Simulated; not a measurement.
## Energy landscape of GaC

4 relaxations of GaC ended in 4 distinct structures. The numbers are results of r2SCAN (plane waves to 500 eV, PAW, scalar-relativistic), not measurements.

| # | space group | Pearson | type | E − E(lowest) (eV/atom) | V (Å³/atom) | coordination | runs ending here |
|---|---|---|---|---|---|---|---|
| 1 | F-43m | cF8 | zinc blende type | 0.00 | 12.58 | C 4 (tetrahedral), Ga 4 (tetrahedral) | 1 |
| 2 | P6₃mc | hP8 | – | 0.01 | 12.59 | – | 1 |
| 3 | P6₃mc | hP4 | wurtzite type | 0.02 | 12.57 | Ga 4 (tetrahedral), C 4 (tetrahedral) | 1 |
| 4 | Fm-3m | cF8 | rock salt type | 0.26 | 10.35 | C 6 (octahedral), Ga 6 (octahedral) | 1 |

Coordination numbers (neighbours up to the widest gap in distance over summed covalent radii, below 1.35; n+m marks a second, longer set; metal–metal contacts left out). All are gapless at this level. F-43m, cF8, zinc blende type is the lowest of the structures calculated here.

GaC is taken in the cubic space group F-43m (No. 216), the zinc blende structure, Pearson symbol cF8. Lattice parameters: a = b = c = 4.6519 Å, α = β = γ = 90.00°. C on 4c has 4 Ga at 2.014 Å (tetrahedral). Ga on 4a is coordinated by 4 C at 2.014 Å (tetrahedral). (Neighbours: up to the widest gap in distance over summed covalent radii, below 1.35, at either atom; cation-cation and far metal-metal contacts left out.)
(The calculation used a cell of 2 atoms; values per cell refer to that cell.)

Each run could gain symmetry but not lose that of its start, so entries can be saddle points. All of these are generated cells (placed on structure types, drawn at random, substituted or restacked) that were not matched to a known phase here. The real structure of this composition may not be among these, and whether this composition forms is not checked here. Static energies at zero pressure. Each cell has its own k-point mesh; energy differences are given only to the digits this allows. No spin polarisation in the result.
